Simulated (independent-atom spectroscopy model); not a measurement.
Angle-resolved photoemission from 0.72 nm WSe₂ on SiO₂

Model calculation of the angle-resolved photoelectron peak ratio of a uniform film on a substrate, with effective attenuation lengths from TPP-2M inelastic mean free paths (nominal band gaps) corrected for elastic scattering by the single-scattering albedo, Dirac-Hartree-Slater cross sections, magic-angle geometry in the dipole approximation. Angles are from the surface normal. Film WSe₂ (8.9 g/cm³) on SiO₂ (2.2 g/cm³), photon energy 9251.7 eV, peaks W 3p3/2 (film) and Si 1s (substrate).

Attenuation lengths: 7.85 nm for the film peak in the film, 8.30 nm for the substrate peak in the film and 15.2 nm in the substrate.

The ratio is R = R∞·[1 − exp(−d/(L_f cos θ))]/exp(−d/(L_s cos θ)), with L_f and L_s the first two lengths and R∞ = 1.777 the ratio of the bulk signals, which holds the third.

| emission angle (°) | film/substrate ratio |
| --- | --- |
| 0 | 0.170 |
| 10 | 0.173 |
| 20 | 0.181 |
| 30 | 0.197 |
| 40 | 0.225 |
| 45 | 0.244 |
| 50 | 0.270 |
| 55 | 0.305 |
